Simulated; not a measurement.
Total density of states per atom from plane-wave PAW PBEsol, in 0.25 eV bins, energy from the valence-band maximum:

```
E (eV) | states/eV/atom
    -7.85 |  0.00
    -7.60 |  0.00
    -7.35 |  0.00
    -7.10 |  0.00
    -6.85 |  0.00
    -6.60 |  0.00
    -6.35 |  0.00
    -6.10 |  0.00
    -5.85 |  0.00
    -5.60 |  0.00
    -5.35 |  0.00
    -5.10 | ##### 0.26
    -4.85 | ###### 0.35
    -4.60 | ######## 0.46
    -4.35 | ###### 0.32
    -4.10 | ################ 0.92
    -3.85 | ################## 1.01
    -3.60 | ################# 0.96
    -3.35 | ################# 0.95
    -3.10 | ################### 1.08
    -2.85 | ################### 1.06
    -2.60 | ################# 0.94
    -2.35 | ################ 0.89
    -2.10 | ############# 0.73
    -1.85 | ############## 0.82
    -1.60 | ############# 0.74
    -1.35 | ##################### 1.20
    -1.10 | #################### 1.13
    -0.85 | ########################## 1.51
    -0.60 | ############################## 1.71
    -0.35 | ####################### 1.30
    -0.10 | ############### 0.85
     0.15 |  0.00
     0.40 |  0.00
     0.65 |  0.00
     0.90 |  0.00
     1.15 |  0.00
     1.40 |  0.00
     1.65 |  0.00
     1.90 |  0.00
     2.15 |  0.00
     2.40 |  0.00
     2.65 |  0.00
     2.90 |  0.00
     3.15 |  0.00
     3.40 |  0.00
     3.65 |  0.00
     3.90 |  0.00
     4.15 |  0.00
     4.40 |  0.00
     4.65 |  0.00
     4.90 |  0.00
     5.15 |  0.00
     5.40 |  0.00
     5.65 | # 0.05
     5.90 | ## 0.12
     6.15 | ## 0.14
     6.40 | ###### 0.36
     6.65 | ####### 0.41
     6.90 | ####### 0.40
     7.15 | ## 0.11
     7.40 | # 0.06
     7.65 | ######### 0.53
     7.90 | ############## 0.82
     8.15 | ############# 0.72
     8.40 | ########## 0.56
     8.65 | ####### 0.40
     8.90 | ###### 0.35
     9.15 | ###### 0.33
     9.40 | ####### 0.39
     9.65 | ######## 0.47
     9.90 | ######### 0.52
    10.15 | ######### 0.50
```

Question: Which compound is it?
(A) HfIr3, I4/mmm (Ir on 2b, Ir on 4d, Hf on 2a)
(B) CaF2, Pnma (Ca on 4c, F on 4c, F on 4c)
(C) HfO2, P2_1/c (Hf on 4e, O on 4e, O on 4e)
(D) HfF4, C2/c (Pearson symbol mS60)

Answer: D, HfF4, C2/c (Pearson symbol mS60). Top 1 eV of the valence band: F 2p 99 %. Bottom 1 eV of the conduction band: Hf 5d 86 %, F 2p 9 %. Projections are on Löwdin-orthogonalised atomic valence shells; empty p or d shells of many metals are not among them.

The workflow started from a Materials Project entry (that database holds measured and hypothetical structures alike); the Crystallography Open Database files this formula in space group No. 15, but the cells were not matched. Its standing as an ambient phase is unchecked. The PBEsol relaxation kept the symmetry of its start; its stability against distortions is not shown here. No spin polarisation was allowed. Spin–orbit coupling is left out wherever it is not named.

Potentials: the earlier of the program's two PAW sets. The files were generated under PBE; for other functionals the program regenerates the frozen cores, and for LDA and PBEsol the local potential too.
